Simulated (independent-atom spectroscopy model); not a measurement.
# NdIn₆Cu₆: electron backscattering and penetration

Material: NdIn₆Cu₆, density 8.478 g/cm³ (from a DFT-relaxed cell). Monte Carlo simulation with 6000 electron tracks, free-atom Dirac elastic cross sections and the Joy-Luo stopping power; no straggling, secondaries or channelling.

Beam tilt 0° from the normal.

```tsv
beam (keV)	backscatter coefficient	mean exit energy / beam energy	depth holding 99 % of tracks (nm)	median deposition depth (nm)	radius holding 90 % of exits (nm)
15	0.37	0.72	690	200	370
20	0.38	0.72	1100	330	600
30	0.39	0.73	2100	640	1200
```

Run: 2.2 s of CPU time on 1 thread of Intel(R) Xeon(R) Processor @ 2.60GHz (shared host), peak memory 0.87 GiB.
